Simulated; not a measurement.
A distorted cell of ZrN (rock salt):

```
CELL_PARAMETERS angstrom
      0.00000     2.29325     2.29325
      2.29325     0.00000     2.29325
      2.29325     2.29325     0.00000
ATOMIC_POSITIONS crystal
  N  0.98546 0.98546 0.01454
  Zr 0.50223 0.50223 0.49777
```

Level of theory: r2SCAN (plane waves to 500 eV, PAW, scalar-relativistic). k mesh 17×17×17 (Γ-centred), Fermi-Dirac smearing 0.05 eV. Stress and pressure are positive under compression. With partly filled bands, energies and forces of such displacements shift with the k mesh and the smearing. The PAW data are the program's earlier set. ZrN is run without spin polarisation. ZrN was relaxed with its symmetry unable to fall.

Problem. What forces act on the atoms (eV/Å, Cartesian)?

Solution. 
| atom | Fx | Fy | Fz |
|---|---|---|---|
| N1 | 0.000 | 0.000 | 0.810 |
| Zr2 | 0.000 | 0.000 | -0.810 |

Problem. Give the stress tensor in GPa and the pressure.

Solution. 
```
    0.1      0.0      0.0
    0.0      0.1      0.0
    0.0      0.0      1.9
```
The pressure, a third of the trace, is 0.7 GPa.

(A displaced cell: forces are minus the slopes of the energy, force constants its curvatures, and phonons follow from these.)
